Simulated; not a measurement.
**Question.** FeS2 in space group Pa-3 (No. 205; Fe on 4a, S on 8c) is relaxed with DFT-HSE06 with PAW potentials. What lattice parameters of the conventional cell result?

**Answer.** a = 5.422 Å.

**Question.** Give the free coordinates with the occupied sites.

**Answer.** In one choice of origin and axes:

| atom | site | symmetry | x | y | z |
|---|---|---|---|---|---|
| Fe | 4a | .-3. | 0.0000 | 0.0000 | 0.0000 |
| S | 8c | .3. | 0.3885 | 0.3885 | 0.3885 |

**Question.** Is it a metal or does it have a gap at this level?

**Answer.** A gap of 2.69 eV, indirect.

The measured cell (COD 7700358, doi:10.1039/c9dt01902b; 295 K, pressure taken as ambient) has 13.25 Å³ per atom; the computed volume differs by 0.2 %, which includes thermal expansion and zero-point motion.

The cell was relaxed with HSE06 under the symmetry of its start. The workflow began spin-polarised and lost its moments. The hybrid was solved on a coarse mesh, the path and, where they were found, the r²SCAN edge points; its band edges are the extreme levels among these.

Potentials: the later of the program's two PAW sets.
